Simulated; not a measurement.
LaNbO4:
```
CELL_PARAMETERS angstrom
     -2.68497     2.68497     5.74922
      2.68497    -2.68497     5.74922
      2.68497     2.68497    -5.74922
ATOMIC_POSITIONS crystal
  La 0.00000 0.00000 0.00000
  La 0.75000 0.25000 0.50000
  Nb 0.50000 0.50000 0.00000
  Nb 0.25000 0.75000 0.50000
  O  0.65604 0.57702 0.40723
  O  0.32702 0.41978 0.42097
  O  0.16978 0.24881 0.59277
  O  0.99881 0.90604 0.57903
  O  0.09396 0.67298 0.09277
  O  0.42298 0.83022 0.07903
  O  0.58022 0.00119 0.90723
  O  0.75119 0.34396 0.92097
```

Relaxed with PBEsol. Special points in fractions of this cell's reciprocal vectors: Γ (0.000, 0.000, 0.000); X (0.000, 0.000, 0.500); P (0.250, 0.250, 0.250); N (0.000, 0.500, 0.000); M (0.500, 0.500, -0.500); S (0.305, 0.695, -0.305); S0 (-0.305, 0.305, 0.305); R (-0.109, 0.109, 0.500); G (0.500, 0.500, -0.109).

Task: List the band energies nearest the valence-band maximum at these points for DFT-PBEsol with PAW potentials.

Result: In eV from the valence-band maximum; about four levels below and three above (degenerate sets whole), none deeper than 8.9 eV; points with the same levels are listed once.

| k | below | above |
|---|---|---|
| Γ | -0.54 -0.47 -0.06 -0.06 | 4.46 4.52 4.68 |
| X | -0.53 -0.53 -0.34 -0.34 | 4.17 4.17 4.64 4.64 |
| P | -0.45 -0.45 -0.37 -0.37 | 4.18 4.18 4.65 4.65 |
| N | -0.51 -0.48 -0.25 -0.10 | 4.48 4.49 4.61 |
| M | -0.45 -0.45 -0.02 -0.02 | 4.24 4.24 4.71 4.71 |
| S | -0.62 -0.44 -0.19 0.00 | 4.41 4.51 4.62 |
| R | -0.53 -0.47 -0.30 -0.26 | 4.17 4.31 4.61 4.61 |

Space group I4_1/a. The first step of the workflow began from a Materials Project structure, measured or hypothetical; the Crystallography Open Database files this formula in space group No. 88, but the cells were not matched. Its standing as an ambient phase is unchecked. The PBEsol relaxation kept the symmetry of its start. At this level the phase is mechanically unstable. No spin polarisation was allowed. Spin–orbit coupling is left out wherever it is not named.

Potentials: the later of the program's two PAW sets.
